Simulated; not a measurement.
LiF:
```
LiF
1.0
    0.00000     2.15507     2.15507
    2.15507     0.00000     2.15507
    2.15507     2.15507     0.00000
Li F
1 1
Direct
  0.00000   0.00000   0.00000
  0.25000   0.25000   0.25000
```

Relaxed with PBEsol. Independent-particle spectrum: no excitons, no local fields, no scissors shift; 0.1 eV broadening; ε₁ of the summed bands alone.

Problem. Tabulate the dielectric function from plane-wave PAW PBEsol.

Solution. 

```csv
E (eV),ε₁ xx,ε₂ xx
0.0,1.81,0.00
0.5,1.81,0.00
1.0,1.81,0.00
1.5,1.82,0.00
2.0,1.83,0.00
2.5,1.84,0.00
3.0,1.86,0.00
3.5,1.88,0.00
4.0,1.90,0.00
4.5,1.93,0.00
5.0,1.96,0.00
5.5,2.01,0.00
6.0,2.06,0.00
6.5,2.14,0.00
7.0,2.25,0.00
7.5,2.47,0.00
8.0,2.67,0.43
8.5,2.57,0.65
9.0,2.48,0.80
9.5,2.43,0.91
10.0,2.40,1.03
10.5,2.42,1.20
11.0,2.53,1.60
11.5,1.72,2.02
12.0,1.23,2.06
```

Problem. From ε at 9.6 eV (xx: 2.42 + 0.93i), find n, k, the normal reflectivity and the absorption coefficient.

Solution. n = 1.58, k = 0.294, R = 6 %, α = 2kE/ħc = 290000 cm⁻¹.

With all bands, ε∞ without local fields is 1.94. DFPT, with local fields, gives 1.90.

Space group F-43m (zinc blende). The start of the workflow was typed in or built on a structure type; neither database checked (COD, Materials Project) lists it. It is not the phase usual at ambient conditions (space group No. 225). The cell was relaxed with PBEsol under the symmetry of its start; phonons on a q-mesh show no instability.

Potentials: the earlier of the program's two PAW sets. The files were generated under PBE; for other functionals the program regenerates the frozen cores, and for LDA and PBEsol the local potential too.
